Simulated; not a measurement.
One crystal and one scan (generalised stacking-fault energy along a line) at two levels, PBE (plane waves to 420 eV, PAW, scalar-relativistic) and PBEsol (plane waves to 420 eV, PAW, scalar-relativistic), each from its own relaxed cell and on its own mesh.

The crystal is NbN (rock salt); the crystal slips on the {100} plane by s times a lattice vector of 3.13 Å, no atom relaxing, γ being the energy change per area.

E is the zero-smearing estimate. NbN is run without spin polarisation. NbN was relaxed with its symmetry unable to fall. The PAW data are the program's earlier set. This is a high-temperature form of NbN. Faults lie only 6.6 Å apart, and holding the cell height and the atoms raises γ above its relaxed value. With partly filled bands, the k mesh leaves noise in γ, roughly 0.02 J/m² as judged from a few cases. Both scans cover s from 0.000 to 0.917.

```
quantity                                                            run 1  run 2
------------------------------------------------------------------  -----  -----
Lattice constant a (Å)                                              4.421  4.380
Highest computed γ on the line (J/m²)                                2.56   2.73
Steepest slope dγ/d(shift) before the first maximum (spline) (GPa)     31     33
```

Which run is which level?

Run 1 is PBE, run 2 is PBEsol. PBE gives the higher value for: lattice constant a. PBE gives the lower value for: highest computed γ on the line. Both give the same position of the highest point: s = 0.500.

(The slope of γ gives the shear force per area between the displaced halves; near zero shift its curvature is an elastic stiffness.)
